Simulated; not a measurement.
CaF₂:
```cif
data_Ca2F4
_chemical_formula_sum 'Ca2 F4'
_space_group_name_H-M_alt 'Pmc21'
_space_group_IT_number 26
_space_group_name_Hall 'P 2c -2'
_cell_length_a 3.46950
_cell_length_b 4.10558
_cell_length_c 5.87558
_cell_angle_alpha 90.000
_cell_angle_beta 90.000
_cell_angle_gamma 90.000
loop_
_atom_site_label
_atom_site_type_symbol
_atom_site_symmetry_multiplicity
_atom_site_Wyckoff_symbol
_atom_site_fract_x
_atom_site_fract_y
_atom_site_fract_z
_atom_site_occupancy
Ca1 Ca 2 a 0.00000 0.14410 0.70215 1
F1 F 2 b 0.50000 0.08850 0.97948 1
F2 F 2 a 0.00000 0.36753 0.35137 1
```

Relaxed at zero pressure with DFT-PBEsol with PAW potentials.

Problem. The volume is lowered by 9 % and shape and atoms relax at that volume. What pressure results, and how do the axes share the change?

Solution. 8.0 GPa; a -4.6 %, b -2.3 %, c -2.4 %; the energy rises by 29 meV/atom.

Problem. The gap sampled on the k-mesh is 6.33 eV before. And after?

Solution. 6.45 eV.

Problem. Give the new structure.

Solution. 
Space group Pmc2₁ (No. 26); a = 3.311 Å, b = 4.012 Å, c = 5.733 Å, α = β = γ = 90.00°

| atom | site | symmetry | x | y | z |
|---|---|---|---|---|---|
| Ca | 2a | m.. | 0.0000 | 0.1480 | 0.7010 |
| F | 2b | m.. | 0.5000 | 0.1054 | 0.9828 |
| F | 2a | m.. | 0.0000 | 0.3635 | 0.3492 |

The phase is kept; no other phase was compared at this pressure.

Space group Pmc2_1. The first step of the workflow began from a Materials Project structure, measured or hypothetical; the Crystallography Open Database copy checked does not list it. It is not the phase usual at ambient conditions (space group No. 225). The PBEsol relaxation kept the symmetry of its start; whether a distortion lowers the energy is not shown.

Potentials: the earlier of the program's two PAW sets. The files were generated under PBE; for other functionals the program regenerates the frozen cores, and for LDA and PBEsol the local potential too.
